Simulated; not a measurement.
La$_{2}$WN$_{4}$ (I4/mmm) was relaxed and computed twice (plane waves, PAW), once with PBEsol and once with r²SCAN.

|  | run 1 | run 2 |
|---|---|---|
| cell | a = 3.9783 Å, b = 3.9783 Å, c = 12.7480 Å, α = 90.00°, β = 90.00°, γ = 90.00° | a = b = 3.960 Å, c = 12.613 Å, α = β = γ = 90.00° |
| ΔH_f (eV/atom) | -1.33 | -1.24 |
| B₀ by P(V) fit (GPa) | 202 | 204 |

Q: Which run used which functional?

A: Run 1 is r²SCAN, run 2 is PBEsol.

Typed or built starts, not in the databases checked: La2WN4, I4/mmm (La on 4e, W on 2a, N on 4e, N on 4c). Began spin-polarised and lost the moments: La2WN4, I4/mmm (La on 4e, W on 2a, N on 4e, N on 4c) with r²SCAN; La2WN4, I4/mmm (La on 4e, W on 2a, N on 4e, N on 4c) with PBEsol. All cells were relaxed under the symmetry of their starts (and spin orders); stability against distortions was not tested throughout. Spin–orbit coupling is left out wherever it is not named.

Potentials: the later of the program's two PAW sets.

The program is a plane-wave DFT code.

Formation energies count from the lowest solids of the elements computed at the same level, not from gases.
